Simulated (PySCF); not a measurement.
A molecule has these computed properties:

```
Item                                                                                                 Value
----------------------------------------------------------------------------------------------  ----------
mean static polarisability (PBE/def2-TZVP, PySCF; gas phase, geometry B3LYP-D3(BJ)/def2-SVP)    61.6 bohr³
highest occupied level (PBE/def2-TZVP, PySCF; gas phase, geometry B3LYP-D3(BJ)/def2-SVP)          -6.33 eV
dipole moment (ωB97X/def2-TZVP, PySCF; gas phase, geometry B3LYP-D3(BJ)/def2-SVP)                   1.75 D
orbital gap (ωB97X/def2-TZVP, PySCF; gas phase, geometry B3LYP-D3(BJ)/def2-SVP)                   13.56 eV
highest occupied level (ωB97X/def2-TZVP, PySCF; gas phase, geometry B3LYP-D3(BJ)/def2-SVP)       -10.16 eV
mean static polarisability (ωB97X/def2-TZVP, PySCF; gas phase, geometry B3LYP-D3(BJ)/def2-SVP)  59.0 bohr³
dipole moment (PBE/def2-TZVP, PySCF; gas phase, geometry B3LYP-D3(BJ)/def2-SVP)                     1.60 D
orbital gap (PBE/def2-TZVP, PySCF; gas phase, geometry B3LYP-D3(BJ)/def2-SVP)                      6.92 eV
```

Identify it.
A. C3H5BF2 (SMILES FB1CC[C@@H]1F)
B. C5H9N (SMILES C#CCCNC)
C. C3H5F3O (SMILES CCOC(F)(F)F)
D. C5H9F (SMILES C[C@@H]1C(F)[C@H]1C)

D, C5H9F (SMILES C[C@@H]1C(F)[C@H]1C). The others differ: C3H5F3O (SMILES CCOC(F)(F)F) has highest occupied level -7.51 eV (PBE/def2-TZVP, PySCF; gas phase, geometry ωB97X-D3(BJ)/def2-SVP) and orbital gap 7.90 eV (PBE/def2-TZVP, PySCF; gas phase, geometry ωB97X-D3(BJ)/def2-SVP); C3H5BF2 (SMILES FB1CC[C@@H]1F) has dipole moment 2.33 D (PBE/def2-TZVP, PySCF; gas phase, geometry PBE-D3(BJ)/def2-SVP) and orbital gap 4.96 eV (PBE/def2-TZVP, PySCF; gas phase, geometry PBE-D3(BJ)/def2-SVP); C5H9N (SMILES C#CCCNC) has orbital gap 5.16 eV (PBE/def2-TZVP, PySCF) and highest occupied level -5.19 eV (PBE/def2-TZVP, PySCF).
